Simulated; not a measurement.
NaNbO3 (Pnma), relaxed with PBEsol (plane waves, PAW): a = 5.5232 Å, b = 7.7749 Å, c = 5.4599 Å, α = 90.00°, β = 90.00°, γ = 90.00°.

| Property | Result |
|---|---|
| gap (eV) | 2.05 |
| ΔH_f (eV/atom) | -2.52 |
| B₀ by P(V) fit (GPa) | 121 |
| K_Hill (GPa) | 121 |
| G_Hill (GPa) | 87.4 |
| electron conductivity mass (mₑ) | 0.43 |
| Θ_D (K) | 628 |

### Question
The same phase is relaxed and computed with LDA in the same code. What are the cell and these values now?

### Answer
a = 5.470 Å, b = 7.681 Å, c = 5.381 Å, α = β = γ = 90.00°.

* **gap (eV)**: 2.20
* **ΔH_f (eV/atom)**: -2.63
* **B₀ by P(V) fit (GPa)**: 131
* **K_Hill (GPa)**: 132
* **G_Hill (GPa)**: 92.2
* **electron conductivity mass (mₑ)**: 0.46
* **Θ_D (K)**: 642

Unstable at this level: NaNbO3, Pnma (Na on 4c, Nb on 4a, O on 4c, O on 8d) with LDA. All cells were relaxed under the symmetry of their starts (and spin orders); stability against distortions was not tested throughout. Rows with no word on spin ran without spin polarisation. Spin–orbit coupling is left out wherever it is not named.

Potentials: the later of the program's two PAW sets.

The program is a plane-wave DFT code.

Formation energies count from the lowest solids of the elements computed at the same level, not from gases.
